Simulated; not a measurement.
hypothetical SiGe (space group P-6m2)

```yaml
crystal:
  lattice:
    - [3.66415, 0.00000, 0.00000]
    - [-1.83207, 3.17324, 0.00000]
    - [0.00000, 0.00000, 3.18618]
  atoms:
    - { symbol: Ge, position: [0.00000, 0.00000, 0.00000] }
    - { symbol: Si, position: [0.66667, 0.33333, 0.50000] }
```

The numbers are results of PBE (plane waves to 420 eV, PAW, scalar-relativistic), not measurements. Harmonic phonons by density-functional perturbation theory on a 16×16×16 k mesh, in cm⁻¹ and rounded to 5; i marks imaginary ones, q is in fractions of the reciprocal vectors of the cell shown, and the three acoustic modes at Γ are left out. SiGe was placed on the given prototype; in this space group it isn't among the measured cells at hand, so it is a hypothetical phase, unless it forms under other conditions. SiGe was relaxed with its symmetry unable to fall.

Q: Does any mode at Γ, M = (0.5, 0.0, 0.0), A = (0.0, 0.0, 0.5), L = (0.5, 0.0, 0.5) come out imaginary?

A: No imaginary mode at these points (lowest 30 cm⁻¹ at M = (0.5, 0.0, 0.0)); other wave vectors were not tested.

Q: List the wavenumbers at Γ, M = (0.5, 0.0, 0.0), A = (0.0, 0.0, 0.5), L = (0.5, 0.0, 0.5), with degeneracies.

A: 
| q | wavenumbers (cm⁻¹) |
|---|---|
| Γ | 80, 240 (×2) |
| M = (0.5, 0.0, 0.0) | 30, 50, 125, 145, 230, 240 |
| A = (0.0, 0.0, 0.5) | 95 (×2), 145, 150 (×2), 185 |
| L = (0.5, 0.0, 0.5) | 75, 100, 120, 185, 240, 245 |
